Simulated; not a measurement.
W$_{2}$NTe$_{2}$:
```
CELL_PARAMETERS angstrom
      3.21771     0.00000     0.00000
     -1.60886     2.78662     0.00000
      0.00000     0.00000    39.00000
ATOMIC_POSITIONS crystal
  Te 0.00000 0.00000 0.41734
  W  0.66667 0.33333 0.46849
  N  0.00000 0.00000 0.50000
  W  0.33333 0.66667 0.53151
  Te 0.00000 0.00000 0.58266
```
Free-standing layer in the xy plane with vacuum along z and no interaction between images.

Relaxed with r²SCAN+D4.

Q: All from r²SCAN+D4 (plane waves, PAW), unless another level is named. Give the electronic character.

A: metallic.

Q: And the work function?

A: 3.48 eV.

Q: And the gap with spin–orbit coupling?

A: none.

Space group P-3m1 (M2XT2 MXene (hcp sites)-type). The layer was typed in or built on a layer type; whether it exists free-standing was not checked. Symmetry was held in the r²SCAN+D4 relaxation; whether a distortion lowers the energy is not shown. The workflow began spin-polarised and lost its moments. Scalar-relativistic: spin–orbit coupling is off unless named, which matters more the heavier the elements.

Potentials: the later of the program's two PAW sets.
